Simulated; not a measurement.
**Relaxation of YIn**

All numbers below come from DFT PBEsol, scalar-relativistic, plane waves, PAW. Settings: 420 eV cutoff, 14×14×14 k-mesh, Gaussian smearing of 0.10 eV, no spin polarisation.

What was changed: uniaxial strain along a, with b, c and atoms relaxed: +2.0 %.

Command:

```bash
dft run input.yaml --threads 1 --pin off --max-ram 2560MiB --backend cpu --events-out ev --progress --plain --runs-dir out
```

Input:

```yaml
crystal:
  lattice:
    - [3.7803648548, 0.0, 0.0]
    - [0.0, 3.6877088534, 0.0]
    - [0.0, 0.0, 3.6877088534]
  atoms:
    - { symbol: "Y", position: [0.5, 0.5, 0.5] }
    - { symbol: In, position: [0.0, 0.0, 0.0] }
basis:
  ecutwfc: 420
kpoints:
  mp_grid: { grid: [14, 14, 14] }
hamiltonian:
  xc: pbesol
scf:
  occupations: { method: gaussian, width: 0.1 }
output:
  forces: true
  stress: true
  eigenvalues: true
  write_density: true
  write_potential: true
  elf: true
  volumetric_format: npy
relax:
  adjacent_minimum: "off"
  f_tol: 0.008
  max_steps: 40
  cell: { stress_tol: 0.015, fix: [a, angles] }
```

F is the free energy. Steps run on the plane waves of an earlier cell, but the last one, and at times one on the way, on a freshly chosen basis, so a repeated geometry can differ a little in energy. The held parts of the cell keep their stress, so P needn't end at zero.

Steps:

| step | F − F(1) (eV) | largest force component (eV/Å) | V (Å³/atom) | P (GPa) |
| --- | --- | --- | --- | --- |
| 1 | 0.0000 | 0.000 | 25.705 | -0.65 |
| 2 | -0.0009 | 0.000 | 25.434 | 0.02 |
| 3 | -0.0009 | 0.000 | 25.471 | -0.08 |
| 4 | -0.0009 | 0.000 | 25.471 | -0.08 |

Relaxed structure:

```cif
data_structure
_symmetry_space_group_name_H-M 'P 1'
_symmetry_Int_Tables_number 1
_cell_length_a 3.7804
_cell_length_b 3.6709
_cell_length_c 3.6709
_cell_angle_alpha 90.000
_cell_angle_beta 90.000
_cell_angle_gamma 90.000
_cell_volume 50.94
loop_
_atom_site_label
_atom_site_type_symbol
_atom_site_fract_x
_atom_site_fract_y
_atom_site_fract_z
_atom_site_occupancy
Y1 Y 0.50000 0.50000 0.50000 1
In1 In 0.00000 0.00000 0.00000 1
```

It takes space group P4/mmm (No. 123, tetragonal). Conventional cell: a = 3.671 Å, b = 3.671 Å, c = 3.780 Å, α = 90.00°, β = 90.00°, γ = 90.00°. Y (site symmetry 4/mmm) is surrounded by 8 In at 3.21 Å and 6 Y at 3.67 to 3.78 Å. In (site symmetry 4/mmm) is surrounded by 8 Y at 3.21 Å and 6 In at 3.67 to 3.78 Å.

The run converged. The run took 60 s on 1 thread of Arm Neoverse V1 (shared host), peak memory 0.5 GiB.